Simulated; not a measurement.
An input:

Input:
```yaml
crystal:
  lattice:
    - [3.9658544925, 0.0, 0.0]
    - [0.0, 3.9658544925, 0.0]
    - [0.0, 0.0, 8.4772094623]
  atoms:
    - { symbol: La, position: [0.0, 0.5, 0.1468976685] }
    - { symbol: La, position: [0.5, 0.0, 0.8531023315] }
    - { symbol: Fe, position: [0.5, 0.5, 0.5] }
    - { symbol: Fe, position: [0.0, 0.0, 0.5] }
    - { symbol: As, position: [0.0, 0.5, 0.6389666557] }
    - { symbol: As, position: [0.5, 0.0, 0.3610333443] }
    - { symbol: O, position: [0.5, 0.5, 0.0] }
    - { symbol: O, position: [0.0, 0.0, 0.0] }
kpoints:
  mp_grid: { grid: [10, 10, 5] }
basis: { xc_grid: 2 }
hamiltonian:
  xc: pbesol
  pseudopotentials: { kind: paw }
scf:
  occupations: { method: gaussian, width: 0.05 }
relax:
  f_tol: 0.002
  max_steps: 60
  cell: { stress_tol: 0.015 }
output: { eigenvalues: true }
```

Question: How many symmetry operations and irreducible k-points will the run report?

Answer: 16 operations, 63 of 500 k-points.

Question: With a cutoff of 420 eV, how many plane waves at Γ?

Answer: 2637.

It took roughly 5 core-minutes on shared server cores.

Space group P4/nmm. The workflow started from a Materials Project entry (that database holds measured and hypothetical structures alike); the Crystallography Open Database files this formula in space group No. 129, but the cells were not matched. Its standing as an ambient phase is unchecked. The cell was relaxed with PBEsol under the symmetry of its start; its stability against distortions is not shown here. No spin polarisation was allowed. No Hubbard U is applied. Spin–orbit coupling is left out wherever it is not named.

Potentials: the later of the program's two PAW sets.

The program is a plane-wave DFT code.
